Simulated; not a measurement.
MnO2:
```yaml
crystal:
  lattice:
    - [6.81637, 1.42241, 0.00000]
    - [-6.81637, 1.42241, 0.00000]
    - [-6.68724, 0.00000, 6.87602]
  atoms:
    - { symbol: Mn, position: [0.66602, 0.33398, 0.31964] }
    - { symbol: Mn, position: [0.33398, 0.66602, 0.68036] }
    - { symbol: Mn, position: [0.84935, 0.15065, 0.01773] }
    - { symbol: Mn, position: [0.15065, 0.84935, 0.98227] }
    - { symbol: O, position: [0.95767, 0.04233, 0.78806] }
    - { symbol: O, position: [0.04233, 0.95767, 0.21194] }
    - { symbol: O, position: [0.65679, 0.34321, 0.11495] }
    - { symbol: O, position: [0.34321, 0.65679, 0.88505] }
    - { symbol: O, position: [0.29305, 0.70695, 0.44729] }
    - { symbol: O, position: [0.70695, 0.29305, 0.55271] }
    - { symbol: O, position: [0.34135, 0.65865, 0.13871] }
    - { symbol: O, position: [0.65865, 0.34135, 0.86129] }
```
The run is spin-polarised; directions of the spins, atom by atom: ↑ ↓ ↑ ↓ 0 0 0 0 0 0 0 0.

Relaxed with HSE06. Special points in fractions of this cell's reciprocal vectors: Γ (0.000, 0.000, 0.000); C (0.271, 0.271, 0.000); C2 (-0.271, 0.729, 0.000); Y2 (-0.500, 0.500, 0.000); M2 (-0.500, 0.500, 0.500); D (-0.250, 0.750, 0.500); D2 (0.250, 0.250, 0.500); A (0.000, 0.000, 0.500); L2 (0.000, 0.500, 0.500); V2 (0.000, 0.500, 0.000).

**Question.** List the band energies nearest the valence-band maximum at these points for the unnamed program at the HSE06 level (PAW).

**Answer.** In eV from the valence-band maximum; about four levels below and three above (degenerate sets whole), none deeper than 8.9 eV; points with the same levels are listed once.

```tsv
k	below	above
Γ ↑	-0.65 -0.54 -0.52 -0.39	3.42 3.67 3.86
C ↑	-1.25 -0.79 -0.72 -0.48	3.24 3.56 3.91
Y2 ↑	-0.82 -0.63 -0.47 -0.20	3.30 3.64 3.90
M2 ↑	-0.86 -0.79 -0.28 -0.15	3.33 3.63 3.92
D ↑	-1.19 -0.94 -0.80 -0.48	3.22 3.51 3.98
A ↑	-0.89 -0.86 -0.47 0.00	3.48 3.68 3.80
L2 ↑	-1.23 -0.94 -0.77 -0.47	3.25 3.52 3.99
V2 ↑	-1.22 -0.93 -0.77 -0.49	3.18 3.64 3.95
```

Space group C2/m. The workflow started from a Materials Project entry (that database holds measured and hypothetical structures alike); the Crystallography Open Database files this formula in space group No. 12, but the cells were not matched. It is not the phase usual at ambient conditions (space group No. 136). The HSE06 relaxation kept the symmetry of its start, as lowered by the spin order; its stability against distortions is not shown here. The final state is antiferromagnetic, the only order run, not a proven ground state. Other orbital occupations within this spin state were not tried. The hybrid was solved on a coarse mesh, the path and, where they were found, the r²SCAN edge points; its band edges are the extreme levels among these. Point labels and valley counts follow the cell and symmetry of the run, lower than the named group.

Potentials: the later of the program's two PAW sets.
